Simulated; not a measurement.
## Property card for TeMo

TeMo:
```cif
data_MoTe
_chemical_formula_sum 'Mo1 Te1'
_space_group_name_H-M_alt 'Pm-3m'
_space_group_IT_number 221
_space_group_name_Hall '-P 4 2 3'
_cell_length_a 3.29510
_cell_length_b 3.29510
_cell_length_c 3.29510
_cell_angle_alpha 90.000
_cell_angle_beta 90.000
_cell_angle_gamma 90.000
loop_
_atom_site_label
_atom_site_type_symbol
_atom_site_symmetry_multiplicity
_atom_site_Wyckoff_symbol
_atom_site_fract_x
_atom_site_fract_y
_atom_site_fract_z
_atom_site_occupancy
Mo1 Mo 1 b 0.50000 0.50000 0.50000 1
Te1 Te 1 a 0.00000 0.00000 0.00000 1
```

Space group Pm-3m (No. 221), CsCl type; conventional cell a = 3.295 Å, b = 3.295 Å, c = 3.295 Å, α = 90.00°, β = 90.00°, γ = 90.00°.

Method: DFT-PBEsol with PAW potentials. Structure relaxed to zero pressure with the same functional. Other levels are named where they apply.

### Cell and energy

```
Item                                                         Result
-----------------------------------------------------  ------------
Volume per atom                                            17.89 Å³
Density                                                 10.38 g/cm³
Formation energy from the elements (no fitted shifts)  0.25 eV/atom
```

### Electronic structure

```
Property                                                                     Value
------------------------------------  --------------------------------------------
Electronic character                                             metallic (no gap)
Density of states at the Fermi level  0.77 states/eV per atom (mean over ±0.08 eV)
Gap with spin–orbit coupling                                       none (metallic)
```

### Mechanics

```
Quantity                                                                       Value
--------------------------------------------  --------------------------------------
Bulk modulus (Birch–Murnaghan fit)                                         1740 kbar
Pressure derivative B′                                                           4.6
Elastic constants (relaxed ions, GPa)               C11 = 341, C12 = 90.4, C44 = 106
Mechanical stability                          stable (all eigenvalues of C positive)
Hill bulk and shear moduli                                           174 and 113 GPa
Young's modulus                                                              279 GPa
Poisson's ratio                                                                 0.23
Debye temperature from the elastic constants                                   417 K
```

### Phonons

```
Property                                       Result
-----------------------------  ----------------------
Highest zone-centre frequency                147 cm⁻¹
Zone-centre stability          no imaginary mode at Γ
```

The start of the workflow was typed in or built on a structure type; neither database checked (COD, Materials Project) lists it. Whether it is the stable phase at ambient conditions was not checked. The PBEsol relaxation kept the symmetry of its start. No spin polarisation was allowed. Its formation energy is positive at this level, so the cell may be metastable or incomplete. As this level gives no gap, shear constants depend on the k-mesh and smearing (Fermi–Dirac, 0.1 eV here). As this level gives no gap, phonon frequencies hold no LO–TO term and depend on the k-mesh and smearing (Fermi–Dirac, 0.1 eV here). The references are the lowest solids computed at this level, not always the standard phases. Spin–orbit coupling is left out wherever it is not named.

Potentials: the earlier of the program's two PAW sets. The files were generated under PBE; for other functionals the program regenerates the frozen cores, and for LDA and PBEsol the local potential too.
